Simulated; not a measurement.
SiO₂ in space group P2_1 (No. 4; Pearson symbol mP12) at zero pressure, taken to seven volumes, DFT-r²SCAN with PAW potentials, shape and atoms relaxed at each. One row is withheld.

| V (Å³/atom) | P (GPa) | gap on the k-mesh (eV) |
|---|---|---|
| 13.554 | 2.23 | 6.50 |
| 14.001 | 1.33 | 6.45 |
| 14.447 | 0.60 | 6.39 |
| 14.894 | 0.00 | 6.33 |
| 15.341 | ? | ? |
| 15.788 | -0.96 | 6.18 |
| 16.235 | -1.33 | 6.11 |

**Question.** Fit the shown pressures and predict the withheld one.

**Answer.** P = (3/2)B₀(x^(7/2) − x^(5/2))[1 + (3/4)(B′ − 4)(x − 1)] with x = (V₀/V)^(2/3). Least squares on the six rows gives V₀ = 14.884 Å³/atom, B₀ = 18.9 GPa, B′ = 4.90. At V = 15.341, x = 0.9800 and P = -0.53 GPa. The run itself gave -0.53 GPa.

**Question.** Do the same for the gap.

**Answer.** A parabola in y = ln(V/V₀) gives E_g = 6.33 + (-2.2)y + (-4)y² eV; at y = 0.0302 that is 6.26 eV. The run gave 6.26 eV.

The workflow started from a Materials Project entry (that database holds measured and hypothetical structures alike); the Crystallography Open Database files this formula in space group No. 20, but the cells were not matched. It is not α-quartz, the stable phase at ambient conditions (space group No. 152 or 154, by handedness). The cell lies within 0.08 Å of space group C222_1, so the lower symmetry may be a remainder of the relaxation. The r²SCAN relaxation at zero pressure kept the symmetry of its start, while the cell relaxed at 15.788 Å³/atom came out in C222_1; whether a distortion lowers the energy is not shown.

Potentials: the later of the program's two PAW sets.
